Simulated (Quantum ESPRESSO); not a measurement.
## K$_{2}$GeF$_{6}$: field gradients at the nuclei

```xyz
9
Lattice="5.6058 0.0000 0.0000 -2.8029 4.8548 0.0000 0.0000 0.0000 4.6077" Properties=species:S:1:pos:R:3 pbc="T T T"
K      0.0000     3.2365     3.2305
K      2.8029     1.6183     1.3771
Ge     0.0000     0.0000     0.0000
F      4.3056     0.7506     3.5943
F     -1.5027     4.1041     1.0134
F      2.8029     3.3535     3.5943
F      0.0000     1.5013     1.0134
F      1.3001     0.7506     3.5943
F      1.5027     4.1041     1.0134
```
The geometry is a computed Materials Project entry, not a measured one. It is K2GeF6 in P-3m1; whether this form has been observed was not checked. Stability against distortions was not tested. Forces on the atoms reach 0.31 eV/Å at this level.

Computed: field gradients by a PBE PAW density (pw.x of a modified build of Quantum ESPRESSO, JTH datasets) with the all-electron reconstruction of Petrilli and co-workers, 22.5 Ha, k-mesh 5×5×5 through Γ.

| site | site symmetry | Vzz (a.u.) | η_Q | ∣C_Q∣ (MHz) |
|---|---|---|---|---|
| K (atoms 1, 2) | 3m | 0.035 | 0.00 | 0.48 (³⁹K) |
| Ge (atom 3) | -3m | 0.108 | 0.00 | 4.98 (⁷³Ge) |
| F (atoms 4, 5, 6, 7, 8, 9) | m | 1.410 | 0.10 | – |

Quadrupole moments taken as inputs (sizes, barn, from the tables of PySCF and pymatgen): ³⁹K 0.0585, ⁷³Ge 0.196.

Convention: |Vzz| is the largest principal value, η_Q = (Vxx − Vyy)/Vzz, |C_Q| = |eQVzz/h|. Cores are frozen. Against all-electron runs on small test molecules, this scheme's |Vzz| missed by +10 % on K, −6 to +4 % (−29 % in KF) on F. Ge had no test against all-electron runs. The structure is static (0 K, no zero-point motion).
